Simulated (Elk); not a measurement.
The cell is the one relaxed in the Materials Project (mp-348), not relaxed further here; entries there can be hypothetical.

A run on TmPd: DFT, AM05, all-electron APW+lo, Dirac cores, scalar-relativistic bands (Elk 11.2.3 with local patches). The input:

```
tasks
  0
  110
  115
  15

xctype
  30

rgkmax
  8.0

gmaxvr
  16.0

lmaxapw
  10

lmaxo
  7

lmaxi
  3

nrmtscf
  2.0

nempty
  8

epspot
  1e-06

epsengy
  1e-05

maxscl
  120

hmaxvr
  6.0

lradstp
  4

swidth
  0.003

reducebf
  0.5

spinpol
  .true.

tforce
  .true.

sppath
  './'

avec
  6.49966309798 0.00000000000 0.00000000000
  0.00000000000 6.49966309798 0.00000000000
  0.00000000000 0.00000000000 6.49966309798

atoms
  2
  'Tm.in'
  1
  0.500000000000 0.500000000000 0.500000000000   0.000 0.000 -0.500
  'Pd.in'
  1
  0.000000000000 0.000000000000 0.000000000000   0.000 0.000 0.000

ngridk
  10 10 10
```

Sphere radii set in the species files: Pd 2.50, Tm 2.69 bohr.

Messages:

```
Error(init0): requested spin-polarised run with spin-unpolarised
 exchange-correlation functional
```

Is the run sound, and if not, why?

No result was made: Error(init0): requested spin-polarised run with spin-unpolarised exchange-correlation functional.

The Elk run behind this (2 atoms in its input) lasted 0.03 s of wall time on one thread (processor not recorded). Command: `OMP_NUM_THREADS=1 elk`.
